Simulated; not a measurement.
Al$_{4}$C$_{3}$ in space group R-3m (No. 166; Al on 6c, Al on 6c, C on 6c, C on 3a) under volume change, r²SCAN in a plane-wave PAW code, shape and atoms relaxed at each volume.

```json
[
 {"V (Å³/atom)": "10.426", "E − E(relaxed) (meV/atom)": "57.6", "P (GPa)": "19.32", "gap on the k-mesh (eV)": "1.67"},
 {"V (Å³/atom)": "10.770", "E − E(relaxed) (meV/atom)": "24.3", "P (GPa)": "11.92", "gap on the k-mesh (eV)": "1.69"},
 {"V (Å³/atom)": "11.114", "E − E(relaxed) (meV/atom)": "5.8", "P (GPa)": "5.52", "gap on the k-mesh (eV)": "1.70"},
 {"V (Å³/atom)": "11.457", "E − E(relaxed) (meV/atom)": "0.0", "P (GPa)": "0.00", "gap on the k-mesh (eV)": "1.71"},
 {"V (Å³/atom)": "11.801", "E − E(relaxed) (meV/atom)": "5.3", "P (GPa)": "-4.78", "gap on the k-mesh (eV)": "1.71"},
 {"V (Å³/atom)": "12.145", "E − E(relaxed) (meV/atom)": "20.1", "P (GPa)": "-8.91", "gap on the k-mesh (eV)": "1.72"},
 {"V (Å³/atom)": "12.489", "E − E(relaxed) (meV/atom)": "43.1", "P (GPa)": "-12.48", "gap on the k-mesh (eV)": "1.72"}
]
```

Task: What does a third-order Birch–Murnaghan fit give for V₀, B₀ and B′?

Result: V₀ = 11.46 Å³/atom, B₀ = 171 GPa, B′ = 3.8.

Task: How does the gap respond to pressure near equilibrium?

Result: dE_g/d ln V ≈ 0.3 eV, so dE_g/dP = −(dE_g/d ln V)/B₀ ≈ -1.6 meV/GPa (for the gap sampled on this mesh).

The workflow started from a Materials Project entry (that database holds measured and hypothetical structures alike); the Crystallography Open Database files this formula in space group No. 166, but the cells were not matched. Whether it is the stable phase at ambient conditions was not checked. The r²SCAN relaxation kept the symmetry of its start; whether a distortion lowers the energy is not shown.

Potentials: the later of the program's two PAW sets.
